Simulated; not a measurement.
# Is this Ni2Pt3 stable against decomposition?

Level of theory: DFT PBE, scalar-relativistic, plane waves, PAW. Settings: cutoff 420 eV, Γ-centred meshes spaced at most about 0.3 Å⁻¹, and about 0.25 Å⁻¹ or finer for metals (2π included), Gaussian smearing. Spin is collinear.

The zero of energy is the elements' standard structures at the same level; no fitted shifts are applied.

Temperature and zero-point effects are left out. These runs have no spin–orbit coupling, which can matter for Pt. Another magnetic order may lie lower.

The competitors are the elements and 3 reference phases of this chemical system (from databases or known types: Ni3Pt, NiPt, NiPt3), relaxed at the same level; other known phases may be missing.

The candidate was reached from: Ni and Pt ordered on hcp sites.

```
Ni Pt
1.0
     2.71877    0.00000    0.00000
    -1.35939    2.35453    0.00000
     0.00000    0.00000   22.03953
Ni Pt
4 6
Direct
  0.00000 0.00000 0.00000
  0.00000 0.00000 0.41442
  0.00000 0.00000 0.58558
  0.33333 0.66667 0.50000
  0.00000 0.00000 0.20727
  0.00000 0.00000 0.79273
  0.33333 0.66667 0.09614
  0.33333 0.66667 0.31839
  0.33333 0.66667 0.68161
  0.33333 0.66667 0.90386
```

The lowest competing mixture at this composition:

```csv
phase,space group,source,share of atoms,ΔE_f (eV/atom)
NiPt,P4/mmm (No. 123),Materials Project,0.6000,-0.093
NiPt3,Pm-3m (No. 221),Materials Project,0.4000,-0.063
```

Question: What are the hull's energy here, the candidate's formation energy and its margin?

Answer: The hull lies at -0.081 eV/atom, the weighted sum of the last column. The candidate has 0.051 eV/atom, which is 132 meV/atom above it. The candidate matches no cell in the subsets of the Crystallography Open Database and the Materials Project at hand. It is metastable at best. Whether it is a true minimum wasn't tested by phonons. It carries parallel moments up to 0.8 μB.
